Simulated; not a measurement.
Input:

Input:
```yaml
crystal:
  lattice:
    - [5.0957917295, 0.0, 0.0]
    - [-2.5478958648, 4.4130850902, 0.0]
    - [0.0, 0.0, 16.9565813309]
  atoms:
    - { symbol: Rb, position: [0.0, 0.0, 0.0] }
    - { symbol: Rb, position: [0.0, 0.0, 0.5] }
    - { symbol: Rb, position: [0.3333333333, 0.6666666667, 0.75] }
    - { symbol: Rb, position: [0.6666666667, 0.3333333333, 0.25] }
kpoints:
  mp_grid: { grid: [9, 9, 3] }
  band_path:
    path:
      - [[0.0, 0.0, 0.0], [0.5, 0.0, 0.0], [0.3333333333, 0.3333333333, 0.0], [0.0, 0.0, 0.0], [0.0, 0.0, 0.5], [0.5, 0.0, 0.5], [0.3333333333, 0.3333333333, 0.5], [0.0, 0.0, 0.5]]  # Γ-M-K-Γ-A-L-H-A
      - [[0.5, 0.0, 0.5], [0.5, 0.0, 0.0]]  # L-M
      - [[0.3333333333, 0.3333333333, 0.5], [0.3333333333, 0.3333333333, 0.0]]  # H-K
    npoints: 12
hamiltonian:
  xc: r2scan
  pseudopotentials: { kind: paw }
scf:
  n_extra_bands: 8
  convergence: { dr2_threshold: 0.0000000001 }
  occupations: { method: gaussian, width: 0.1 }
checkpoint: { write: metal.run }
output:
  forces: true
  stress: true
  eigenvalues: true
  cutoff_correction: 700 eV
  dos:
    e_range: [-15.0, 12.0]
    de: 0.05
    nscf_kmesh: { grid: [14, 14, 4] }
    projected: { site_lists: { cell: [Rb] } }
```

Output (shortened):

```
Pseudopotential: Rb, paw, valence charge 9
Functional definition: r2SCAN
Crystal: 4 atoms, lattice volume = 381.322 Å³
Basis set: ecut = 500 eV, 9709 PW (Γ), exchange–correlation on 160×160×500 points (64 copies of the dense FFT grid, shifted against one another)
Bands: 26, of which v1, the nominal top of the filled ones, is band 18 counted from 1 (17 counted from 0)
Symmetry: 24 space group operations
Space group: P63/mmc (ITA 194), of the structure as read, at distance tolerance 7.3e-5 Å
k-points: 24 of 243
SCF iter   1: F=—  HF=-13111.972808 eV  |F-HF|=—  |Δ(HF+E_count)|=         —  Δρ=2.26e-3  dr2=7.80e-3  dr2_τ=2.32e-3  ethr=1.77e-3  ⟨swp⟩=9.5  Hψ=3415  notcnv=0  defer=1
preconditioner: auto → Kerker (q_TF=auto, 1.841 Å⁻¹)
SCF iter   2: F=—  HF=-13111.985321 eV  |F-HF|=—  |Δ(HF+E_count)|=   1.25e-2  Δρ=1.45e-3  dr2=3.54e-3  dr2_τ=3.01e-4  ethr=2.17e-5  ⟨swp⟩=2.0  Hψ=1387  notcnv=0  defer=53
SCF iter   3: F=—  HF=-13111.991751 eV  |F-HF|=—  |Δ(HF+E_count)|=   6.43e-3  Δρ=2.76e-4  dr2=3.54e-4  dr2_τ=5.62e-5  ethr=9.83e-6  ⟨swp⟩=2.0  Hψ=938  notcnv=0  defer=53
SCF iter   4: F=—  HF=-13111.991816 eV  |F-HF|=—  |Δ(HF+E_count)|=   6.53e-5  Δρ=9.08e-5  dr2=1.09e-4  dr2_τ=1.03e-5  ethr=9.84e-7  ⟨swp⟩=2.9  Hψ=1008  notcnv=0  defer=53
SCF iter   5: F=—  HF=-13111.991858 eV  |F-HF|=—  |Δ(HF+E_count)|=   4.19e-5  Δρ=5.78e-5  dr2=1.16e-5  dr2_τ=3.07e-6  ethr=3.04e-7  ⟨swp⟩=2.4  Hψ=898  notcnv=0  defer=53
SCF iter   6: F=—  HF=-13111.991864 eV  |F-HF|=—  |Δ(HF+E_count)|=   6.55e-6  Δρ=7.53e-6  dr2=3.25e-7  dr2_τ=1.90e-8  ethr=3.23e-8  ⟨swp⟩=2.1  Hψ=879  notcnv=0  defer=53
SCF iter   7: F=—  HF=-13111.991822 eV  |F-HF|=—  |Δ(HF+E_count)|=   4.28e-5  Δρ=7.55e-6  dr2=1.06e-7  dr2_τ=4.80e-8  ethr=9.04e-10  ⟨swp⟩=2.0  Hψ=918  notcnv=0  defer=53
SCF iter   8: F=—  HF=-13111.991822 eV  |F-HF|=—  |Δ(HF+E_count)|=   5.59e-8  Δρ=1.08e-6  dr2=1.29e-8  dr2_τ=4.09e-10  ethr=2.95e-10  ⟨swp⟩=2.6  Hψ=962  notcnv=0  defer=53
SCF iter  10: F=-13111.991822 eV  HF=-13111.991822 eV  |F-HF|=3.09e-11  |Δ(HF+E_count)|=   2.39e-9  Δρ=7.93e-8  dr2=5.09e-11  dr2_τ=1.49e-12  ethr=1.00e-12  ⟨swp⟩=10.6  Hψ=3692  notcnv=0
SCF 1 converged in 10 iterations: F = -13111.991822 eV  dr2 = 5.09e-11
NSCF: frozen V_eff on 111 k-points
NSCF: frozen V_eff on 72 k-points
SCF converged after 10 iterations
Free energy (F): -13111.991822 eV
Harris-Foulkes:  -13111.991822 eV  (|F-HF|=3.09e-11)
Internal energy: -13111.972132 eV  (E = F + TS)
E sigma→0 (E₀):  -13111.981977 eV
Entropy (-TS):   -0.019690 eV (-4.922 meV/atom)
Estimated correction to a cutoff of 700 eV: -0.007817 eV
Fermi energy:    1.825736 eV
--- Per-component energies (eV) ---
  E_band       = -506.381887
  E_kinetic    = 765.006805
  E_local      = -2871.005414  (includes V_loc(G=0)·N_el)
  E_nonlocal   = 689.941829
  E_hartree    = 810.715085
  E_xc         = -491.970615
  E_vxc        = -594.876214  (∫ρ·V_xc dr)
  E_paw        = -10539.269041  (= ΣΔE_a)
  E_vpaw       = -150.063427  (= ΣTr[D̂ρ^β])
  E_aug_tail   = -0.000002  (compensation charges beyond the density's cutoff)
  E_vtau       = 33.184315  (kinetic-family band-sum trace: ∫τ·v_τ [+ j·A + Jᵃ·Aᵃ] dr)
  E_ewald      = -1474.803070
  E_core_change = -0.587710  (= ΣΔE_core)
  E_smearing   = -0.019690  (= −TS)
  E_closure    =  0.000000  (closes the sum)
  Σ components = -13111.991822   (vs F -13111.991822, Δ=0.00e0)
  [band-id]    e_kinetic+e_local+e_nonlocal+2·e_hartree+e_vxc+e_vpaw+e_augmentation_tail+e_vtau = -506.381939   (vs E_band -506.381887, Δ=-5.20e-5)
--- Forces (eV/Å), atoms counted from 1 ---
  atom   1  Rb     0.00000000     0.00000000     0.00000000
  atom   2  Rb     0.00000000     0.00000000     0.00000000
  atom   3  Rb     0.00000000     0.00000000     0.00000000
  atom   4  Rb     0.00000000     0.00000000     0.00000000
  max |Σ_I F_I| component: 5.78e-19 eV/Å
--- Stress (GPa, compression-positive) ---
       -0.001290       0.000000       0.000000
        0.000000      -0.001290       0.000000
        0.000000       0.000000       0.001696
  P = ⅓ Tr σ = -0.0003 GPa (-0.003 kbar)
--- Band table (eV; the first three rows and the last of 24) ---
  k-point 0: bands = ["-28.3211", "-28.3198", "-28.3193", "-28.3180", "-11.8792", "-11.8403", "-11.8396", "-11.8103", "-11.8103", "-11.8054", "-11.8054", "-11.8051", "-11.8051", "-11.8002", "-11.8002", "-11.7998", "-0.2310", "0.4394", "0.4398", "2.0225", …
  k-point 1: bands = ["-28.3209", "-28.3204", "-28.3188", "-28.3182", "-11.8740", "-11.8597", "-11.8200", "-11.8096", "-11.8096", "-11.8077", "-11.8077", "-11.8053", "-11.8027", "-11.8027", "-11.8009", "-11.8009", "-0.1538", "0.0737", "0.9243", "1.4993", …
  k-point 2: bands = ["-28.3207", "-28.3195", "-28.3191", "-28.3178", "-11.8759", "-11.8411", "-11.8405", "-11.8179", "-11.8126", "-11.8115", "-11.8110", "-11.8080", "-11.8072", "-11.8070", "-11.8015", "-11.8009", "-0.1045", "0.5578", "0.5581", "2.1561", …
  k-point 23: bands = ["-28.3171", "-28.3171", "-28.3166", "-28.3166", "-11.8634", "-11.8634", "-11.8628", "-11.8565", "-11.8537", "-11.8537", "-11.8463", "-11.8463", "-11.8241", "-11.8208", "-11.8208", "-11.8177", "2.6083", "2.6083", "2.6969", "2.7860", …
```

Cost: around 2.1 core-minutes (rough) on shared cores.

Space group P6_3/mmc (dhcp (α-La type)). The workflow started from a Materials Project entry (that database holds measured and hypothetical structures alike); the Crystallography Open Database copy checked does not list it. It is not the phase usual at ambient conditions (space group No. 229). The cell was relaxed with r²SCAN under the symmetry of its start; its stability against distortions is not shown here. Scalar-relativistic: spin–orbit coupling is off unless named, which matters more the heavier the elements.

Potentials: the later of the program's two PAW sets.

The program is a plane-wave DFT code.
